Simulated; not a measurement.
AgW (L1₀ or tetragonal B2, space group No. 123) at seven volumes, PBEsol in a plane-wave PAW code, shape and atoms relaxed at each. One row is withheld.

| V (Å³/atom) | P (GPa) |
|---|---|
| 14.431 | 25.72 |
| 14.907 | 15.58 |
| 15.383 | 7.09 |
| 15.858 | -0.01 |
| 16.334 | -5.92 |
| 16.810 | -10.83 |
| 17.286 | ? |

### Question
Fit the shown pressures and predict the withheld one.

### Answer
P = (3/2)B₀(x^(7/2) − x^(5/2))[1 + (3/4)(B′ − 4)(x − 1)] with x = (V₀/V)^(2/3). Least squares on the six rows gives V₀ = 15.859 Å³/atom, B₀ = 215 GPa, B′ = 5.00. At V = 17.286, x = 0.9442 and P = -14.94 GPa. The run itself gave -14.88 GPa.

Space group P4/mmm (L1₀ or tetragonal B2). The start of the workflow was typed in or built on a structure type; neither database checked (COD, Materials Project) lists it. Whether it is the stable phase at ambient conditions was not checked. Symmetry was held in the PBEsol relaxation. At this level the phase is mechanically unstable. No spin polarisation was allowed. Its formation energy is positive at this level, so the cell may be metastable or incomplete. Spin–orbit coupling is left out wherever it is not named.

Potentials: the earlier of the program's two PAW sets. The files were generated under PBE; for other functionals the program regenerates the frozen cores, and for LDA and PBEsol the local potential too.
